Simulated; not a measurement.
Structure search for InGaSe

Theory: DFT PBE, scalar-relativistic, plane waves, PAW. All cells share a 420 eV cutoff and Γ-centred k meshes spaced at most about 0.3 Å⁻¹ (about 0.25 or finer for metals, 2π included). No spin polarisation.

Energies over the elements count from the elements' standard structures at the same level, with no fitted energy shifts.

These are static total energies at zero pressure. The comparison covers the computed candidates alone. The k mesh leaves some 4 meV/atom of noise in the energy of each metallic cell. The reference form of Se is held partly by dispersion forces, which this level lacks.

Invented guesses were relaxed alike, and ends that match in structure were merged. ΔE counts from the first row. Coordination counts Se atoms around Ga and In (those within 1.25 times the shortest such distance or 1.15 times the sum of covalent radii; the shortest distance is added where it is long for a bond). The ends were matched against large subsets of the Crystallography Open Database and the Materials Project, so a missing match doesn't prove that a structure is unreported.

```csv
#,reached from,type and space group,atoms,Å³/atom,coordination,ΔE (meV/atom),gap on mesh (eV),in databases
1,"PrAgPb type (P6_3mc), changed on relaxing",P6_3/mmc (No. 194),6,24.5,"In 5, Ga 3 from 3.1 Å",0,0.00,no match
2,EuAgSb type (P6_3/mmc),P6_3/mmc (No. 194),6,24.7,"In 5, Ga 6 from 3.4 Å",4,0.00,no match
3,LaCuSi type (P-6m2),P-6m2 (No. 187),3,26.6,"In 6 from 3.4 Å, Ga 3",20,0.00,no match
4,PrNiAs type (P-6m2),P-6m2 (No. 187),3,26.5,"In 3, Ga 6 from 3.4 Å",88,0.00,no match
5,BaAlSi type (P-6m2),P-6m2 (No. 187),3,25.6,"In 6 from 3.4 Å, Ga 6 from 3.4 Å",129,0.00,no match
6,random cell,P4/mmm (No. 123),3,29.0,"In 8 from 3.9 Å, Ga 2",133,0.00,no match
```

The first two are tied within the noise. The first: Space group P6_3/mmc (No. 194), hexagonal, a = 5.417 Å, c = 5.777 Å. In has 2 Se at 2.89 Å, 3 Ga at 3.13 Å and 3 Se at 3.13 Å; Ga has 2 Ga at 2.89 Å, 3 In at 3.13 Å and 3 Se at 3.13 Å; Se is surrounded by 2 In at 2.89 Å, 3 Ga at 3.13 Å and 3 In at 3.13 Å. Its energy over the elements is −0.11 eV/atom. A negative formation energy is needed for stability but isn't enough: competing phases decide. An observed structure of this formula, if there is one, may be missing.

```cif
data_structure
_symmetry_space_group_name_H-M 'P6_3/mmc'
_symmetry_Int_Tables_number 194
_cell_length_a 5.4165
_cell_length_b 5.4165
_cell_length_c 5.7768
_cell_angle_alpha 90.000
_cell_angle_beta 90.000
_cell_angle_gamma 120.000
_cell_volume 146.78
loop_
_atom_site_label
_atom_site_type_symbol
_atom_site_symmetry_multiplicity
_atom_site_Wyckoff_symbol
_atom_site_fract_x
_atom_site_fract_y
_atom_site_fract_z
_atom_site_occupancy
In1 In 2 c 0.33333 0.66667 0.25000 1
Ga1 Ga 2 b 0.00000 0.00000 0.25000 1
Se1 Se 2 d 0.66667 0.33333 0.25000 1
```

The second: Space group P6_3/mmc (No. 194), hexagonal, a = 5.272 Å, c = 6.151 Å. In is surrounded by 5 Se at 3.04–3.08 Å and 6 Ga at 3.41 Å; around Ga lie 2 Ga at 3.08 Å, 6 In at 3.41 Å and 6 Se at 3.41 Å; Se has 5 In at 3.04–3.08 Å and 6 Ga at 3.41 Å. Counting Se atoms around Ga and In, the first has In 5, Ga 3 from 3.1 Å and the second has In 5, Ga 6 from 3.4 Å. Cells relaxed within their symmetry can be saddle points.
